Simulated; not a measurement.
AgClO₄, DFT, LDA, PAW with the program's default frozen-core files, scalar-relativistic, run on 2 threads of Intel(R) Xeon(R) 6975P-C (Granite Rapids) on a shared host.

The cell is COD entry 9008281, as deposited and not checked against the literature; nothing was relaxed.

Command: `dft run input.yaml --threads 2 --pin off --max-ram 5120MiB --backend cpu --events-out ev --progress --plain --runs-dir out`

```yaml
crystal:
  lattice:
    - [-2.488, 2.488, 3.373]
    - [2.488, -2.488, 3.373]
    - [2.488, 2.488, -3.373]
  atoms:
    - { symbol: Ag, position: [0.5, 0.5, 0.0] }
    - { symbol: Cl, position: [0.0, 0.0, 0.0] }
    - { symbol: O, position: [0.2912, 0.2912, 0.3306] }
    - { symbol: O, position: [0.7088, 0.0394, 0.0] }
    - { symbol: O, position: [0.9606, 0.9606, 0.6694] }
    - { symbol: O, position: [0.0394, 0.7088, 0.0] }
kpoints:
  mp_grid: { grid: [7, 7, 7] }
  band_path:
    path:
      - [0.0, 0.0, 0.0]
      - [0.0, 0.0, 0.5]
      - [0.25, 0.25, 0.25]
      - [0.0, 0.5, 0.0]
      - [0.0, 0.0, 0.0]
      - [0.5, 0.5, -0.5]
      - [0.3860216624, 0.6139783376, -0.3860216624]
      - [-0.3860216624, 0.3860216624, 0.3860216624]
      - [0.0, 0.0, 0.0]
    npoints: 14
scf:
  occupations: { method: fermi_dirac, width: 0.02 }
hamiltonian:
  xc: lda
  pseudopotentials: { kind: paw }
output:
  forces: true
  stress: true
  eigenvalues: true
  efg: { contact_densities: true }
  populations: true
  bader: true
  dos: { projected: true, de: 0.2, e_range: [-14, 8] }
  write_density: true
  write_potential: true
  elf: true
  volumetric_format: npy
```

Question: How large is the problem that the program sets up?

Answer: 40 irreducible k-points, 1623 plane waves at Γ, 31 bands.

Question: About how long does it take, and how much memory does it use?

Answer: 26 s of wall time for 8 SCF iterations, with a peak of 0.53 GiB. Times on shared machines scatter by tens of per cent.

Question: And the same cell and mesh by all-electron LAPW, asked for forces, stress, eigenvalues, populations, dos and the same band path, on the same hardware?

Answer: 2.2 min, peak memory 1.2 GiB.

Question: And the same cell and mesh by crystal-made all-electron datasets, asked for forces, stress, eigenvalues, efg and the same band path, on the same hardware?

Answer: 58 s, peak memory 1.8 GiB.
